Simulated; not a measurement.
# BaTiS3, first-principles data

BaTiS3:
```xyz
30
Lattice="11.7782 0.0000 0.0000 -5.8891 10.2002 0.0000 0.0000 0.0000 5.9292" Properties=species:S:1:pos:R:3 pbc="T T T"
Ba     7.8287     0.0000     1.7236
Ba     3.9143     6.7799     4.6882
Ba    -3.9143     6.7799     1.7236
Ba     3.9495     0.0000     4.6882
Ba     1.9748     3.4204     1.7236
Ba    -1.9748     3.4204     4.6882
Ti     0.0000     6.8001     3.7636
Ti     5.8891     3.4001     0.7991
Ti     5.8891     3.4001     3.7636
Ti     0.0000     6.8001     0.7991
Ti     0.0000     0.0000     5.4681
Ti     0.0000     0.0000     2.5035
S     -4.9175     8.5173     4.1811
S      1.9433     0.0000     1.2166
S      0.9716     1.6829     4.1811
S     -0.9716     1.6829     1.2166
S      9.8349     0.0000     4.1811
S      4.9175     8.5173     1.2166
S     -1.9475     6.8408     5.0384
S      4.8801     1.7338     2.0738
S      0.9385     5.0932     5.0384
S      7.8366     3.3594     2.0738
S      1.0090     8.4664     5.0384
S      4.9506     5.1070     2.0738
S      6.8981     1.7338     5.0384
S     -0.9385     5.0932     2.0738
S      3.9416     3.3594     5.0384
S     -1.0090     8.4664     2.0738
S      6.8276     5.1070     5.0384
S      1.9475     6.8408     2.0738
```

Space group P6_3cm (No. 185); conventional cell a = 11.778 Å, b = 11.778 Å, c = 5.929 Å, α = 90.00°, β = 90.00°, γ = 120.00°.

Method: DFT-PBE with PAW potentials. Geometry: relaxed at this level of theory. Other levels are named where they apply.

**Cell and energy**

```json
{
 "volume_per_atom": "23.74 Å³",
 "density": "3.94 g/cm³",
 "Formation energy from the elements (no fitted shifts)": "-1.70 eV/atom"
}
```

**Electronic structure**

```json
{
  "band_gap": "0.29 eV (smallest direct gap 0.29 eV)",
  "valence_band_maximum": "on the K–Γ line, 94 % of the way from K",
  "conduction_band_minimum": "at Γ",
  "electron_effective_mass": "0.26, 0.26, 0.34 mₑ (principal values)"
}
```

**Magnetism**

```json
{
 "magnetic_order": "non-magnetic (starting moments vanished)"
}
```

The start of the workflow was typed in or built on a structure type; neither database checked (COD, Materials Project) lists it. COD files the formula under space group No. 194. Its standing as an ambient phase is unchecked. The PBE relaxation kept the symmetry of its start; whether a distortion lowers the energy is not shown. The workflow began spin-polarised and lost its moments. The references are the lowest solids computed at this level, not always the standard phases. Scalar-relativistic: spin–orbit coupling is off unless named, which matters more the heavier the elements.

Potentials: the later of the program's two PAW sets.
